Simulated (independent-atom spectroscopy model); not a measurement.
# X-ray reflectivity of Ta / GaAs

Model calculation of the specular X-ray reflectivity by Parratt recursion with Névot-Croce roughness and Henke factors; no beam divergence or background; θ is the grazing angle of incidence, not 2θ. Photon energy 6930.3 eV; layers from the top.

| layer | density (g/cm³) | thickness (nm) | roughness of its top (nm) |
| --- | --- | --- | --- |
| Ta | 16.56 | 4.19 | 0.81 |
| GaAs | 5.32 | substrate | 0.13 |

(θ (°), log₁₀ R): (0.100, -0.02), (0.150, -0.03), (0.200, -0.04), (0.250, -0.05), (0.300, -0.06), (0.350, -0.10), (0.400, -0.22), (0.450, -0.31), (0.500, -0.40), (0.550, -0.50), (0.600, -0.61), (0.650, -0.72), (0.700, -0.85), (0.750, -0.98), (0.800, -1.12), (0.850, -1.27), (0.900, -1.44), (0.950, -1.61), (1.000, -1.81), (1.050, -2.02), (1.100, -2.26), (1.150, -2.52), (1.200, -2.84), (1.250, -3.23), (1.300, -3.70), (1.350, -4.11), (1.400, -3.96), (1.450, -3.68), (1.500, -3.48), (1.550, -3.36), (1.600, -3.29), (1.650, -3.26), (1.700, -3.25), (1.750, -3.26), (1.800, -3.29), (1.850, -3.34), (1.900, -3.39), (1.950, -3.46), (2.000, -3.53), (2.050, -3.61)

The reflectivity stays below one half from 0.45° on. Away from its ends the grid shows 1 minimum deeper than 0.02 in log₁₀ R, and log₁₀ R is -3.6 at 2.05°.
